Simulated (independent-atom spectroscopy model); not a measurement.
## Core-loss edges of Cu₄SnP₁₀

Material: Cu₄SnP₁₀, density 4.206 g/cm³ (from a DFT-relaxed cell). Calculated core-loss signals from Born partial cross sections, each subshell integrated from its own tabulated edge; fine structure, white lines and giant resonances are missing. The tabulated P 2p energy lies about 5 eV above that of elemental phosphorus, near the values of phosphates. Listed are K, p, d and f edges from 35 to 3200 eV; where a pair is split by more than 0.35 of the window only the lower edge is given, and overlap of windows is ignored.

Conditions: 200 keV beam, collection semi-angle 50 mrad, window 100 eV.

```tsv
edge (eV)	assignment	relative intensity	cross section (b)
75	Cu M2,3	19.4	34200
84	Sn N2,3	5.4	38000
135	P L2,3	100.0	70600
485	Sn M4,5	2.0	14200
715	Sn M3	0.19	1320
933	Cu L2,3	1.3	2260
2146	P K	0.14	100
```
